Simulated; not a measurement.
Geometry optimisation: input, command and trajectory.

```yaml
crystal:
  lattice:
    - [1.5994556246, 0.9234461354, 7.5669213848]
    - [-1.5994556246, 0.9234461354, 7.5669213848]
    - [0.0, -1.8468922708, 7.5669213848]
  atoms:
    - { symbol: W, position: [0.0001713998, 0.0001713998, 0.0001713998] }
    - { symbol: S, position: [0.262649957, 0.262649957, 0.262649957] }
    - { symbol: S, position: [0.4044332376, 0.4044332376, 0.4044332376] }
    - { symbol: Na, position: [0.8342950169, 0.8342950169, 0.8342950169] }
basis:
  ecutwfc: 420
kpoints:
  mp_grid: { grid: [12, 12, 12] }
hamiltonian:
  xc: pbe
  dispersion: d3bj
scf:
  occupations: { method: gaussian, width: 0.1 }
output:
  forces: true
  stress: true
  eigenvalues: true
relax:
  adjacent_minimum: "off"
  f_tol: 0.025
  max_steps: 70
  cell: { stress_tol: 0.12 }
```

```bash
dft run input.yaml --threads 2 --pin off --max-ram 5120MiB --backend cpu --events-out ev --progress --plain --runs-dir out
```

Level of theory: DFT PBE+D3(BJ), scalar-relativistic, plane waves, PAW.

Of 4 frames 4 are shown, positions in Å and forces in eV/Å; the SCF threshold varies from step to step. Steps run on the plane waves of an earlier cell, with a Pulay correction in the pressure. The basis is chosen afresh for the last frame, the zero of the energies, and can be on the way; energy and pressure step there, also at an unchanged geometry. The mark taken_back stands on steps that the optimiser undid.

```xyz
4
Lattice="1.5995 0.9234 7.5669 -1.5995 0.9234 7.5669 0.0000 -1.8469 7.5669" Properties=species:S:1:pos:R:3:forces:R:3 pbc="T T T" step=1 free_energy_over_end_meV_per_atom=0.14 pressure_GPa=-0.16
W     0.0000    0.0000    0.0039    0.0000    0.0000    0.0010
S     0.0000    0.0000    5.9624    0.0000    0.0000   -0.0390
S     0.0000    0.0000    9.1809    0.0000    0.0000    0.0350
Na    0.0000    0.0000   18.9391    0.0000    0.0000    0.0030
4
Lattice="1.5917 0.9190 7.5938 -1.5917 0.9190 7.5938 0.0000 -1.8379 7.5938" Properties=species:S:1:pos:R:3:forces:R:3 pbc="T T T" step=2 free_energy_over_end_meV_per_atom=0.16 pressure_GPa=0.18 taken_back
W     0.0000    0.0000    0.0039    0.0000    0.0000    0.0000
S     0.0000    0.0000    5.9783    0.0000    0.0000    0.0420
S     0.0000    0.0000    9.2185    0.0000    0.0000   -0.0430
Na    0.0000    0.0000   19.0065    0.0000    0.0000    0.0010
4
Lattice="1.5959 0.9214 7.5791 -1.5959 0.9214 7.5791 0.0000 -1.8427 7.5791" Properties=species:S:1:pos:R:3:forces:R:3 pbc="T T T" step=3 free_energy_over_end_meV_per_atom=-0.01 pressure_GPa=0.00
W     0.0000    0.0000    0.0038    0.0000    0.0000    0.0010
S     0.0000    0.0000    5.9694    0.0000    0.0000   -0.0020
S     0.0000    0.0000    9.1980    0.0000    0.0000    0.0000
Na    0.0000    0.0000   18.9700    0.0000    0.0000    0.0010
4
Lattice="1.5959 0.9214 7.5791 -1.5959 0.9214 7.5791 0.0000 -1.8427 7.5791" Properties=species:S:1:pos:R:3:forces:R:3 pbc="T T T" step=4 free_energy_over_end_meV_per_atom=0.00 pressure_GPa=0.00
W     0.0000    0.0000    0.0038    0.0000    0.0000    0.0010
S     0.0000    0.0000    5.9694    0.0000    0.0000   -0.0020
S     0.0000    0.0000    9.1980    0.0000    0.0000    0.0010
Na    0.0000    0.0000   18.9700    0.0000    0.0000    0.0010
```

It took 50 s on 2 threads of Arm Neoverse V2, with other jobs on the host, peak memory 0.57 GiB.

Spin–orbit coupling is left out, which can shift energies with elements as heavy as these. Spin polarisation was left out, and a magnetic state may lie lower.